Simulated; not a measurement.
Si:
Space group P6₃/mmc (No. 194); a = b = 3.8024 Å, c = 6.2891 Å, α = β = 90.00°, γ = 120.00°

```tsv
atom	site	symmetry	x	y	z
Si	4f	3m.	0.3333	0.6667	0.0630
```

Relaxed at zero pressure with plane-wave PAW LDA.

Task: The volume is raised by 6 % and shape and atoms relax at that volume. What pressure results, and how do the axes share the change?

Result: -5.0 GPa; a 2.0 %, b 2.0 %, c 1.9 %; the energy rises by 19 meV/atom.

Task: The gap sampled on the k-mesh is 0.27 eV before. And after?

Result: 0.39 eV.

Task: Give the new structure.

Result: 
Space group P6₃/mmc (No. 194); a = b = 3.878 Å, c = 6.408 Å, α = β = 90.00°, γ = 120.00°

```csv
atom,site,symmetry,x,y,z
Si,4f,3m.,0.3333,0.6667,0.0628
```

The phase is kept; no other phase was compared at this pressure.

Space group P6_3/mmc. The workflow started from a Materials Project entry (that database holds measured and hypothetical structures alike); the Crystallography Open Database copy checked does not list it. It is not the phase usual at ambient conditions (space group No. 227). The LDA relaxation kept the symmetry of its start; its stability against distortions is not shown here.

Potentials: the later of the program's two PAW sets.
